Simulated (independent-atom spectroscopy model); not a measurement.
Calculated thin-foil intensities (RBEB ionisation, xraylib yields and rates) for an ideal detector. Only a fixed set of main lines is modelled (Kα, Kβ; from Sc Lℓ, Lη, Lα, Lβ1-4,6,15, Lγ1-3; from Gd Mα and Mβ, which are rough), and Siegbahn partners within 80 eV are merged at their weighted mean. Lines under 0.5 % are left out. Conditions: 100 keV beam, spectrum up to 20 keV.

Q: Every element of the compound shows at least one peak. Which elements are present, and in what ratio?

| energy (keV) | relative intensity |
| --- | --- |
| 0.743 | 5.6 |
| 0.760 | 1.4 |
| 0.851 | 75.7 |
| 0.868 | 20.8 |
| 0.940 | 4.0 |
| 1.487 | 100.0 |
| 1.554 | 1.3 |
| 1.686 | 1.6 |
| 1.762 | 0.61 |
| 1.922 | 41.7 |
| 1.996 | 17.8 |
| 2.068 | 2.6 |
| 7.472 | 70.9 |
| 8.265 | 9.6 |
| 14.933 | 18.6 |
| 16.734 | 3.0 |

In this model the signal per atom, relative to the largest, is 0.907 for the peak at 0.851, 0.799 for the peak at 1.487, 1.00 for the peak at 1.922.

A: YAl₃Ni₂. Assignments: 0.743 Ni Lℓ, 0.760 Ni Lη, 0.851 Ni Lα1,2, 0.868 Ni Lβ1, 0.940 Ni Lβ3,4, 1.487 Al Kα1,2, 1.554 Al Kβ1,3, 1.686 Y Lℓ, 1.762 Y Lη, 1.922 Y Lα1,2, 1.996 Y Lβ1, 2.068 Y Lβ3,4, 7.472 Ni Kα1,2, 8.265 Ni Kβ1,3, 14.933 Y Kα1,2, 16.734 Y Kβ1,3. Intensity over signal per atom gives Ni 75.7/0.907 ≈ 83, Al 100.0/0.799 ≈ 130, Y 41.7/1.00 ≈ 42, in the ratio 2 : 3 : 1.
